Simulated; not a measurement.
A plane-wave DFT run (scalar-relativistic PAW potentials unless the input names others): input and command.

```yaml
crystal:
  lattice:
    - [-2.06590889, 2.06590889, 4.08913398]
    - [2.06590889, -2.06590889, 4.08913398]
    - [2.06590889, 2.06590889, -4.08913398]
  atoms:
    - { symbol: Ti, position: [0.25, 0.75, 0.5] }
    - { symbol: Ti, position: [0.5, 0.5, 0.0] }
    - { symbol: Ti, position: [0.75, 0.25, 0.5] }
    - { symbol: O, position: [0.0, 0.5, 0.5] }
    - { symbol: O, position: [0.24411514, 0.24411514, 0.0] }
    - { symbol: O, position: [0.5, 0.0, 0.5] }
    - { symbol: O, position: [0.75588486, 0.75588486, 0.0] }
basis:
  ecutwfc: 420
kpoints:
  mp_grid: { grid: [12, 12, 12] }
hamiltonian:
  xc: pbe
scf:
  occupations: { method: gaussian, width: 0.1 }
  max_iter: [1, 2]
output:
  forces: true
  eigenvalues: true
  stress: true
```

```bash
dft run input.yaml --threads 2 --pin off --max-ram 5120MiB --backend cpu --events-out ev --progress --plain --runs-dir out
```

**Question.** What will the program do with this input?

**Answer.** The program refuses it, because of a value of the wrong type (scf.max_iter: not typed → [1, 2]). Without that key it is accepted.

Abridged log:
```
Error: YAML parse error: error: line 22 column 13: expected string scalar
  --> <input>:22:13
   |
20 | scf:
21 |   occupations: { method: gaussian, width: 0.1 }
22 |   max_iter: [1, 2]
   |             ^ expected string scalar
23 | output:
24 |   forces: true
   |
```